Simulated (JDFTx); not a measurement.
TiRh(100) slab cut from bulk TiRh (space group P4/mmm, indices of the conventional cell, lattice of the Materials Project entry mp-2583, not re-optimised): 7 atoms in 7 planes, a 1x1 cell of 10.03 Å² (|a| = 2.941, |b| = 3.411 Å), 8.8 Å between the outermost planes, Ti outermost, slab composition Ti4Rh3, cell height 24.8 Å, 8×6×1 k mesh, Fermi smearing 0.01 Ha, no spin polarisation. Whether this polymorph is the ambient one wasn't checked. Neither spin polarisation nor a larger cell was tried.

Method: PBE, GBRV ultrasoft potentials, plane waves to 20/100 Ha, in JDFTx (a modified build). Vacuum. The outer atoms relax from bulk positions, keeping the cell's symmetry; the lattice is not PBE's own optimum in this code, and that strain can shift the moves by a few hundredths of an ångström. Input:

```
lattice \
  5.5569475393 0.0000000000 0.0000000000 \
  0.0000000000 6.4457991193 0.0000000000 \
  0.0000000000 0.0000000000 46.8652078907
coords-type Lattice
ion Rh 0.0000000000 0.0000000000 -0.1185729840 0
ion Rh 0.0000000000 0.0000000000 0.0000000000 0
ion Rh 0.0000000000 0.0000000000 0.1185729840 0
ion Ti 0.5000000000 0.5000000000 -0.1778594760 1
ion Ti 0.5000000000 0.5000000000 -0.0592864920 0
ion Ti 0.5000000000 0.5000000000 0.0592864920 0
ion Ti 0.5000000000 0.5000000000 0.1778594760 1
ion-species pseudo/rh_pbe_v1.4.upf
ion-species pseudo/ti_pbe_v1.4.upf
elec-cutoff 20 100
elec-ex-corr gga-PBE
coulomb-interaction Slab 001
coulomb-truncation-embed 0 0 0
kpoint-folding 8 6 1
elec-smearing Fermi 0.01
lcao-params 10
elec-n-bands 61
electronic-scf nIterations 100 energyDiffThreshold 1e-07
ionic-minimize nIterations 10 energyDiffThreshold 1e-5 knormThreshold 4e-4
dump-name vac.$VAR
dump End State Ecomponents EigStats BandEigs Forces ElecDensity IonicPositions Fillings Kpoints Dtot
```

Question: How far do the free atoms of the upper face move along the normal, and how much energy is released?

Answer: Ti (atom 7) -0.07 Å (positive: outward). The free energy falls by 0.029 eV per cell, 23 mJ/m².
